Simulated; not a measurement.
An input:

Input:
```yaml
crystal:
  lattice:
    - [4.1053407794, 0.0, 0.0]
    - [0.0, 4.1053407794, 0.0]
    - [0.0, 0.0, 4.1053407794]
  atoms:
    - { symbol: Ti, position: [0.5, 0.5, 0.0] }
    - { symbol: Ti, position: [0.0, 0.5, 0.5] }
    - { symbol: Ti, position: [0.5, 0.0, 0.5] }
    - { symbol: Al, position: [0.0, 0.0, 0.0] }
    - { symbol: C, position: [0.5, 0.5, 0.5] }
kpoints:
  mp_grid: { grid: [10, 10, 10] }
  band_path:
    path:
      - [[0.0, 0.0, 0.0], [0.0, 0.5, 0.0], [0.5, 0.5, 0.0], [0.0, 0.0, 0.0], [0.5, 0.5, 0.5], [0.0, 0.5, 0.0]]  # Γ-X-M-Γ-R-X
      - [[0.5, 0.5, 0.5], [0.5, 0.5, 0.0]]  # R-M
    npoints: 18
basis: { xc_grid: 2 }
hamiltonian:
  xc: lda
  pseudopotentials: { kind: paw }
scf:
  n_extra_bands: 10
  convergence: { dr2_threshold: 0.0000000001 }
  occupations: { method: gaussian, width: 0.05 }
checkpoint: { write: metal.run }
output:
  forces: true
  stress: true
  eigenvalues: true
  cutoff_correction: 700 eV
  dos:
    e_range: [-15.0, 12.0]
    de: 0.05
    nscf_kmesh: { grid: [15, 15, 15] }
    projected: { site_lists: { cell: [Al, C, Ti] } }
```

How many symmetry operations and irreducible k-points will the run report?

48 operations, 56 of 1000 k-points.

With a cutoff of 420 eV, how many plane waves at Γ?

1357.

It took about 18 core-seconds (a rough figure) on shared server cores.

Space group Pm-3m (anti-perovskite). The first step of the workflow began from a Materials Project structure, measured or hypothetical; the Crystallography Open Database copy checked does not list it. Its standing as an ambient phase is unchecked. The cell was relaxed with LDA under the symmetry of its start; of distortions, only those at the zone centre were tested. No spin polarisation was allowed.

Potentials: the later of the program's two PAW sets.

The program is a plane-wave DFT code.
